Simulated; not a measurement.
PbS:
```
CELL_PARAMETERS angstrom
      2.08711     1.20500     3.40711
     -2.08711     1.20500     3.40711
      0.00000    -2.40999     3.40711
ATOMIC_POSITIONS crystal
  Pb 0.50000 0.50000 0.50000
  S  0.00000 0.00000 0.00000
```

Relaxed with PBEsol. Special points in fractions of this cell's reciprocal vectors: Γ (0.000, 0.000, 0.000); T (0.500, 0.500, 0.500); H2 (0.750, 0.250, 0.500); H0 (0.500, -0.250, 0.250); L (0.500, 0.000, 0.000); S0 (0.375, -0.375, 0.000); S2 (0.625, 0.000, 0.375); F (0.500, 0.000, 0.500).

Q: List the band energies nearest the valence-band maximum at these points for PBEsol with spin–orbit coupling in a plane-wave PAW code.

A: In eV from the valence-band maximum; about four levels below and three above (degenerate sets whole), none deeper than 8.9 eV; points with the same levels are listed once.

```tsv
k	below	above
Γ	-1.98 -1.98 -1.98 -1.98	3.66 3.66 6.18 6.18 6.18 6.18
T	-1.66 -1.66 0.00 0.00	0.24 0.24 1.68 1.68
H2	-4.26 -4.26 -0.86 -0.86	2.06 2.06 4.67 4.67
L	-1.65 -1.65 0.00 0.00	0.24 0.24 1.69 1.69
S0	-2.92 -2.92 -2.35 -2.35	3.12 3.12 4.27 4.27
F	-3.56 -3.56 -3.23 -3.23	3.89 3.89 4.71 4.71
```

Space group Fm-3m (rock salt). Symmetry was held in the PBEsol relaxation. Point labels and valley counts follow the cell and symmetry of the run, lower than the named group.

Potentials: the later of the program's two PAW sets.
